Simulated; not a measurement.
A distorted cell of hypothetical AlRu$_{2}$C (space group P6_3/mmc):

```
AlRu2C
1.0
    2.90336     0.00000     0.00000
   -1.45168     2.51438     0.00000
    0.00000     0.00000    26.73394
Al Ru C
4 8 4
Direct
  0.66642   0.33284   0.12500
  0.66692   0.33383   0.62500
  0.33227   0.66454   0.37500
  0.33439   0.66879   0.87500
  0.33277   0.66555   0.20245
  0.33389   0.66779   0.70245
  0.66615   0.33230   0.29755
  0.66718   0.33436   0.79755
  0.66637   0.33274   0.45245
  0.66696   0.33393   0.95245
  0.33370   0.66741   0.04755
  0.33296   0.66593   0.54755
  0.01193   0.02386   0.25000
  0.98807   0.97614   0.75000
  0.99260   0.98520   0.00000
  0.00740   0.01480   0.50000
```

These are PBE (plane waves to 420 eV, PAW, scalar-relativistic) values and carry that method's errors. k mesh 18×18×2 (Γ-centred), Fermi-Dirac smearing 0.05 eV. Compression counts positive. With partly filled bands, energies and forces of such displacements shift with the k mesh and the smearing. AlRu2C is run without spin polarisation. AlRu2C was placed on the given prototype; in this space group it isn't among the measured cells at hand, so it is a hypothetical phase, unless it forms under other conditions. AlRu2C was relaxed with its symmetry unable to fall.

### Question
What forces act on the atoms (eV/Å, Cartesian)?

### Answer
```json
[
 {"atom": "Al1", "Fx": "0.000", "Fy": "0.020", "Fz": "-0.004"},
 {"atom": "Al2", "Fx": "0.000", "Fy": "-0.017", "Fz": "-0.004"},
 {"atom": "Al3", "Fx": "0.000", "Fy": "0.077", "Fz": "0.004"},
 {"atom": "Al4", "Fx": "0.000", "Fy": "-0.081", "Fz": "0.004"},
 {"atom": "Ru5", "Fx": "0.000", "Fy": "0.175", "Fz": "-0.027"},
 {"atom": "Ru6", "Fx": "0.000", "Fy": "-0.138", "Fz": "-0.022"},
 {"atom": "Ru7", "Fx": "0.000", "Fy": "0.124", "Fz": "0.020"},
 {"atom": "Ru8", "Fx": "0.000", "Fy": "-0.162", "Fz": "0.025"},
 {"atom": "Ru9", "Fx": "0.000", "Fy": "0.074", "Fz": "-0.010"},
 {"atom": "Ru10", "Fx": "0.000", "Fy": "-0.089", "Fz": "-0.011"},
 {"atom": "Ru11", "Fx": "0.000", "Fy": "-0.095", "Fz": "0.012"},
 {"atom": "Ru12", "Fx": "0.000", "Fy": "0.110", "Fz": "0.013"},
 {"atom": "C13", "Fx": "0.000", "Fy": "-0.394", "Fz": "0.006"},
 {"atom": "C14", "Fx": "0.000", "Fy": "0.395", "Fz": "-0.004"},
 {"atom": "C15", "Fx": "0.000", "Fy": "0.243", "Fz": "0.000"},
 {"atom": "C16", "Fx": "0.000", "Fy": "-0.242", "Fz": "-0.002"}
]
```

(For displaced atoms, the force is minus the slope of the energy, and its curvature is a force constant, which sets phonon frequencies.)
